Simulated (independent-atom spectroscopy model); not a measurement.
## X-ray reflectivity of InSb / MoSe₂ / Al₂O₃ / IrO₂ / Si

Simulated: specular X-ray reflectivity by Parratt recursion with Névot-Croce roughness and Henke factors; no beam divergence or background; θ is the grazing angle of incidence, not 2θ. Photon energy 8047.8 eV; layers from the top.

```
layer  density (g/cm³)  thickness (nm)  roughness of its top (nm)
 InSb             5.03            3.38                       0.83
MoSe₂             5.93            6.19                       0.68
Al₂O₃             3.68            15.4                       0.64
 IrO₂            10.76            7.87                       0.86
   Si             2.33       substrate                       0.71
```

```csv
θ (°),log₁₀ R
0.08,-0.02
0.11,-0.03
0.14,-0.04
0.17,-0.05
0.2,-0.06
0.23,-0.08
0.26,-0.11
0.29,-0.17
0.32,-1.64
0.35,-0.21
0.38,-0.33
0.41,-0.85
0.44,-0.75
0.47,-0.63
0.5,-0.88
0.53,-1.33
0.56,-1.46
0.59,-1.60
0.62,-2.21
0.65,-3.33
0.68,-2.59
0.71,-2.90
0.74,-3.18
0.77,-2.41
0.8,-2.26
0.83,-2.50
0.86,-2.98
0.89,-2.74
0.92,-2.53
0.95,-2.65
0.98,-3.06
1.01,-3.18
1.04,-2.97
1.07,-3.03
1.1,-3.52
1.13,-5.14
1.16,-3.82
1.19,-3.63
1.22,-4.02
1.25,-4.96
1.28,-3.95
1.31,-3.69
1.34,-3.83
1.37,-4.26
1.4,-4.29
1.43,-4.03
1.46,-4.05
1.49,-4.38
1.52,-4.72
1.55,-4.46
```

The reflectivity stays below one half from 0.38° on. Away from its ends the grid shows 10 minima deeper than 0.02 in log₁₀ R, and log₁₀ R is -4.5 at 1.55°.
